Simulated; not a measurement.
Computed with an electronic-structure code (plane waves, PAW, 420 eV cutoff): PBE+U (U_eff = 4 eV on X's open shell), scalar-relativistic, collinear spin, Γ-centred 8×8×4 mesh, 0.05 eV Gaussian smearing; PAW files: the program's generated set soft_2.

A crystal of composition XSe, relaxed at this level of theory, gives this pattern between 10° and 80°.

Cu Kα1 powder pattern (kinematic, no thermal factors).
```csv
2θ (°),relative intensity
20.71,8
22.81,12
23.68,100
29.45,13
31.00,6
37.57,56
40.59,25
42.14,20
46.59,8
47.40,2
48.45,7
48.90,30
51.50,1
53.22,2
56.09,5
59.94,17
61.11,7
63.48,7
64.61,12
66.12,3
66.49,6
68.65,1
69.28,3
74.00,16
75.97,4
79.16,8
```

Problem. Which lattice and cell does the pattern come from?

Solution. Tetragonal, space group P4_2/mmc (No. 131), a = 4.286 Å, b = 4.286 Å, c = 7.791 Å, α = 90.00°, β = 90.00°, γ = 90.00°. The line positions fix the lattice at most, not the space group, and lines under 1 % of the strongest aren't listed; this is the group of the computed cell.

The calculation on XSe, where X is one element, gave:

```yaml
Band_gap: zero (metallic)
Density_of_states_at_the_Fermi_level: 0.43 states/(eV·atom)
Magnetic_state: ferromagnetic (the only order tried)
Site_spin_moments: X 6.96 μB
Spin_moment_of_the_cell: 15.38 μB
Bader_charges: X 1.26; Se -1.26 e
f_electrons_orthogonalised_atomic_orbitals: X 7.06
```

Sites: X on 2c, Se on 2e.

Problem. Which element is X?
A. Th
B. Pa
C. Ra
D. Cm

Solution. D. X is Cm, so the compound is CmSe.

This is a trial structure: such lanthanide and actinide compounds mostly take the rock-salt structure.

Scalar-relativistic only: spin–orbit splittings of the heavy atoms' levels are missing. The run wasn't fully tested for a lower electronic state. Site moments are of spin, integrated over atomic spheres.

Timing: a run of the calculation behind this (4 atoms in its input, 2 SCF iterations) took 1.8 min (wall time) on 2 threads of Intel Xeon Platinum 8259CL (Skylake/Cascade Lake). Command: `dft run input.yaml --threads 2 --pin off --max-ram 3072MiB --backend cpu --events-out ev --progress --plain --runs-dir out`. The host was shared with other jobs. The program was a development build.
